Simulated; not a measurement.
Data:

Relaxed ZrSe2 (CdI2 type):

```xyz
3
Lattice="3.7885 0.0000 0.0000 -1.8943 3.2810 0.0000 0.0000 0.0000 6.1821" Properties=species:S:1:pos:R:3 pbc="T T T"
Zr     0.0000     0.0000     0.0000
Se     0.0000     2.1873     1.5685
Se     1.8943     1.0937     4.6136
```

In this cell atom 2 (Se, nearest neighbour Zr at 2.692 Å; its periodic images, 3.8 Å or more away, move with it) is moved by s along Cartesian x, unit vector (1.000, 0.000, 0.000); all other atoms and the cell stay fixed.

Computed with r2SCAN+rVV10 (plane waves to 500 eV, PAW, scalar-relativistic). k mesh 8×8×5 (Γ-centred), Fermi-Dirac smearing 0.05 eV. Energies are smeared free energies. Left out: 2 of 11 points, with atoms too close for the PAW data. ZrSe2 is run without spin polarisation. ZrSe2 was relaxed with its symmetry unable to fall. The zero of ΔE is the undisplaced structure.

The scan covers s from -0.648 to 0.648 Å in 9 points.

**Question.** Is this a single well or a double well?

**Answer.** A single well with its minimum at or next to zero displacement.

**Question.** Is the energy the same for equal positive and negative displacements?

**Answer.** Even: the same for both signs. With its periodic images moving along, the atom's site symmetry in this cell is 3m..

**Question.** What force acts on the atom along the line at s = -0.648 Å?

**Answer.** 3.05 eV/Å.

**Question.** What is the force constant k = d²E/ds² of this move at s = 0?

**Answer.** 3.90 eV/Å².

(A displaced cell: forces are minus the slopes of the energy, force constants its curvatures, and phonons follow from these.)
